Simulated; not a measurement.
Zr2CuSb3, a database entry at a rescaled volume

```
Cu Zr Sb
1.0
     3.94811    0.00000    0.00000
     0.00000    3.94811    0.00000
     0.00000    0.00000    8.71411
Cu Zr Sb
1 2 3
Direct
  0.00000 0.00000 0.00000
  0.00000 0.50000 0.73650
  0.50000 0.00000 0.26350
  0.50000 0.50000 0.00000
  0.00000 0.50000 0.38350
  0.50000 0.00000 0.61650
```

Method: r2SCAN, no spin polarisation; PAW, plane waves to 500 eV, 9×9×4 Γ-centred mesh, fermi-dirac occupations (width 0.101 eV), atoms fixed.

Question: Describe some of the short contacts.

Answer: Cu–Sb at 2.79 Å: least valence density 0.27 e/Å³ and ELF 0.35 there. Zr–Sb at 2.98 Å: least valence density 0.27 e/Å³ and ELF 0.40 there. Cu–Zr at 3.03 Å: least valence density 0.16 e/Å³ and ELF 0.20 there. These are pseudo-fields; inside the PAW spheres they differ from the all-electron ones.

Question: Is the cell too large or too small?

Answer: The pressure is -2.1 GPa (compression positive), so with the atoms held at these fractions the cell would first shrink.

Question: Metal or insulator?

Answer: It is a metal, with about 2.9 states/eV a cell as the mean within 0.25 eV of the Fermi level, mostly Zr d (58 %) and Sb p (24 %).

Question: Which element gives electrons and which takes them?

Answer: Bader charges in e: Zr +1.47, Cu -0.27, Sb -0.96 to -0.75. In the mean Zr gives up most and Sb takes most.

Question: Which atom feels the largest force, and which way?

Answer: The largest is on Sb5 (and as large on other atoms): 0.35 eV/Å, components (0.00, 0.00, -0.35). It makes 69° with the line to a nearest neighbour, Zr3 at 2.98 Å.

Question: What is the formation energy?

Answer: -0.53 eV an atom against the elements' usual phases (free molecules for gases, crystals otherwise, with no correction for O₂ or N₂), so it is bound against them; other compounds may still compete. Relaxing would lower it.

Origin: a database entry at a rescaled volume.

The run behind this (6 atoms in its input) took 2.6 min (wall time) on one thread (processor not recorded). The program was a development build.
